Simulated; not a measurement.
VAs₄Si₂:
```xyz
7
Lattice="3.6425 0.0000 0.0000 -1.8212 3.1545 0.0000 0.0000 0.0000 46.0000" Properties=species:S:1:pos:R:3 pbc="T T F"
As     0.0000     2.1030    18.0967
Si     1.8212     1.0515    19.2040
As     1.8212     1.0515    21.5637
V      0.0000     0.0000    23.0000
As     1.8212     1.0515    24.4363
Si     1.8212     1.0515    26.7960
As     0.0000     2.1030    27.9033
```
The run is spin-polarised.
The layer is periodic in x and y and isolated along z.

Relaxed with PBE.

Q: All from plane-wave PAW PBE, unless another level is named. Give the net moment.

A: 0.14 μB per atom.

Space group P-6m2 (MA2Z4 (prismatic core, outer Z over the empty site)-type). The layer was typed in or built on a layer type; whether it exists free-standing was not checked. The PBE relaxation kept the symmetry of its start; whether a distortion lowers the energy is not shown. Magnetic state: ferromagnetic, chosen from 2 collinear starts compared on coarse meshes (ties went to the first, and starts can fall back to one state), not a proven ground state.

Potentials: the later of the program's two PAW sets.
